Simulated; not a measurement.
Here is the system:

MoSe$_{2}$:
```yaml
crystal:
  lattice:
    - [3.27705, 0.00000, 0.00000]
    - [-1.63853, 2.83801, 0.00000]
    - [0.00000, 0.00000, 12.73283]
  atoms:
    - { symbol: Mo, position: [0.66667, 0.33333, 0.75000] }
    - { symbol: Mo, position: [0.33333, 0.66667, 0.25000] }
    - { symbol: Se, position: [0.33333, 0.66667, 0.88147] }
    - { symbol: Se, position: [0.66667, 0.33333, 0.11853] }
    - { symbol: Se, position: [0.66667, 0.33333, 0.38147] }
    - { symbol: Se, position: [0.33333, 0.66667, 0.61853] }
```

This is the PBE+D3(BJ)-relaxed structure.

Question: All from PBE+D3(BJ) (plane waves, PAW), unless another level is named. Give the Born charges (a third of the trace).

Answer: Mo -1.56, Se +0.78 e.

Question: Give the Bader charges.

Answer: Mo +0.96, Se -0.48 e.

Question: And the electronic dielectric constant ε∞ (DFPT)?

Answer: 17.1 (xx = yy), 8.88 (zz).

Space group P6_3/mmc. The cell was relaxed with PBE+D3(BJ) under the symmetry of its start; phonons on a q-mesh show no instability. No spin polarisation was allowed. Scalar-relativistic: spin–orbit coupling is off unless named, which matters more the heavier the elements.

Potentials: the later of the program's two PAW sets.
